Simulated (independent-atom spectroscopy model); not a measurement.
## NdEr₃: ion backscattering

Material: NdEr₃, density 8.249 g/cm³ (from a DFT-relaxed cell). Simulated ion backscattering from a thin film (Rutherford cross sections with L'Ecuyer screening, mean atomic weights, no energy loss or resonances); ideal resolution, and atoms about as light as the ion give no peak.

Conditions: 2 MeV ⁴He ions, scattering angle 170°.

| energy (keV) | assignment | relative intensity | kinematic factor | cross section (b/sr) |
| --- | --- | --- | --- | --- |
| 1791 | Nd | 26.0 | 0.8957 | 4.67 |
| 1819 | Er | 100.0 | 0.9094 | 5.99 |
